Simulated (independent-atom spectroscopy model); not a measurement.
X-ray fluorescence of Cs₂KScCl₆

Material: Cs₂KScCl₆, density 2.744 g/cm³ (from a DFT-relaxed cell). Calculated with the Sherman equation for a thick sample under monochromatic light: primary fluorescence only, ideal detector. Only a fixed set of main lines is modelled (Kα, Kβ; from Sc Lℓ, Lη, Lα, Lβ1-4,6,15, Lγ1-3; from Gd Mα and Mβ, which are rough), and Siegbahn partners within 80 eV are merged at their weighted mean. Lines under 1 keV or 0.3 % are left out.

Input settings:

```yaml
task: "xrf"
elements: ["Cs", "K", "Sc", "Cl"]
counts: [2, 1, 1, 6]
density: 2.744   # g/cm^3
photon_energy: 40.0   # keV
incidence_angle: 60   # deg
take_off_angle: 40   # deg
```

Conditions: 40 keV photons, incidence 60°, take-off 40° from the surface.

```tsv
energy (keV)	assignment	relative intensity	depth (μm)
4.285	Cs Lα1,2	0.35	5.2
30.625	Cs Kα2	53.5	160
30.973	Cs Kα1	100.0	160
34.964	Cs Kβ1,3	32.7	180
35.819	Cs Kβ2	7.0	190
```

The depth is the 1/e sampling depth of each line in this geometry.

No peak is listed for K, Sc, Cl: its lines are not excited, lie outside the range or fall under the cut.
